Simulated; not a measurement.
Starting cell, NbN (rock salt):

```yaml
crystal:
  lattice:
    - [0.00000, 2.21059, 2.21059]
    - [2.21059, 0.00000, 2.21059]
    - [2.21059, 2.21059, 0.00000]
  atoms:
    - { symbol: N, position: [0.00000, 0.00000, 0.00000] }
    - { symbol: Nb, position: [0.50000, 0.50000, 0.50000] }
```

In each cell atom 2 (Nb, nearest neighbour N at 2.211 Å; its periodic images, 3.1 Å or more away, move with it) moves by s·(0.000, 0.000, 1.000) (along Cartesian z), the rest being held.

Level of theory: PBE (plane waves to 420 eV, PAW, scalar-relativistic). k mesh 15×15×15 (Γ-centred), Fermi-Dirac smearing 0.05 eV. With partly filled bands, energies and forces of such displacements shift with the k mesh and the smearing. F∥ is the force on the atom along that direction. NbN is run without spin polarisation. NbN was relaxed with its symmetry unable to fall. The PAW data are the program's earlier set. This is a high-temperature form of NbN.

| s (Å) | F∥ (eV/Å) |
|---|---|
| -0.440 | 6.840 |
| -0.352 | 4.213 |
| -0.264 | 2.549 |
| -0.176 | 1.433 |
| -0.088 | 0.624 |
| 0.000 | 0.000 |
| 0.088 | -0.624 |
| 0.176 | -1.433 |
| 0.264 | -2.549 |
| 0.352 | -4.213 |
| 0.440 | -6.840 |

Question: What is the force constant k = d²E/ds² of this move at s = 0?

Answer: 6.74 eV/Å². The forces along the line at the two nearest points give (0.624 − (-0.624)) / (2·0.088) = 7.09 eV/Å²; the next pair corrects for the finite step.

Question: With two atoms in the cell this is the zone-centre optical mode. What wavenumber follows?

Answer: 388 cm⁻¹. Reduced mass μ = 12.17 u; ν̃ = 521.5·√(k/μ) with k = 6.74 eV/Å².

(A displaced cell: forces are minus the slopes of the energy, force constants its curvatures, and phonons follow from these.)
